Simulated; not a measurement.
Q: InTe (rock salt, space group No. 225) is relaxed with plane-wave PAW LDA. What lattice parameters of the conventional cell result?

A: a = 6.097 Å.

Q: Is it a metal or does it have a gap at this level?

A: No gap at this level.

Space group Fm-3m (rock salt). The first step of the workflow began from a Materials Project structure, measured or hypothetical; the Crystallography Open Database files this formula in space group No. 225, but the cells were not matched. Whether it is the stable phase at ambient conditions was not checked. The LDA relaxation kept the symmetry of its start; whether a distortion lowers the energy is not shown. With an odd number of electrons in the cell and no spin polarisation, the count alone makes it a metal. Scalar-relativistic: spin–orbit coupling is off unless named, which matters more the heavier the elements.

Potentials: the later of the program's two PAW sets.
